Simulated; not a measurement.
Starting cell, hypothetical Ta2N (anti-CdI2 type):

```yaml
crystal:
  lattice:
    - [3.05057, 0.00000, 0.00000]
    - [-1.52528, 2.64187, 0.00000]
    - [0.00000, 0.00000, 4.79877]
  atoms:
    - { symbol: N, position: [0.00000, 0.00000, 0.00000] }
    - { symbol: Ta, position: [0.33333, 0.66667, 0.25528] }
    - { symbol: Ta, position: [0.66667, 0.33333, 0.74472] }
```

Scan: atom 3 (Ta, nearest neighbour N at 2.145 Å; its periodic images, 3.1 Å or more away, move with it) is displaced along Cartesian [111], direction (0.577, 0.577, 0.577) in Cartesian axes, by s. The other atoms stay.

These are PBEsol-D3(BJ) (plane waves to 420 eV, PAW, scalar-relativistic) values and carry that method's errors. k mesh 14×14×8 (Γ-centred), Fermi-Dirac smearing 0.05 eV. Energies are smeared free energies. Left out: 4 of 11 points, with atoms too close for the PAW data. With partly filled bands, energies and forces of such displacements shift with the k mesh and the smearing. Spin-orbit coupling is left out, though Ta is heavy. Ta2N is run without spin polarisation. Ta2N was placed on the CdI2 prototype; in this space group it isn't among the measured cells at hand, so it is a hypothetical phase, unless it forms under other conditions. Ta2N was relaxed with its symmetry unable to fall. ΔE is measured from the undisplaced structure. The last digit holds for this mesh only.

```json
[
 {"s (Å)": "-0.384", "ΔE (meV/cell)": "713.4"},
 {"s (Å)": "-0.256", "ΔE (meV/cell)": "338.4"},
 {"s (Å)": "-0.128", "ΔE (meV/cell)": "91.6"},
 {"s (Å)": "0.000", "ΔE (meV/cell)": "0.0"},
 {"s (Å)": "0.128", "ΔE (meV/cell)": "103.8"},
 {"s (Å)": "0.256", "ΔE (meV/cell)": "463.6"},
 {"s (Å)": "0.384", "ΔE (meV/cell)": "withheld"}
]
```

Q: Fit a polynomial form (powers 2, 3, 4) to the given rows and predict ΔE at s = 0.384.

A: Least squares on the 6 given rows: ΔE = (5987)·s² + (3731)·s³ + (1931)·s⁴, in meV/cell with s in Å; root-mean-square residual 1.14 meV/cell. At 0.384 the fit gives 1136.1 meV/cell; the calculation gives 1167.8 meV/cell, so the extrapolation is off by -31.7 (-2.7 %). The quadratic term alone would give 882.8 meV/cell.

(A displaced cell: forces are minus the slopes of the energy, force constants its curvatures, and phonons follow from these.)
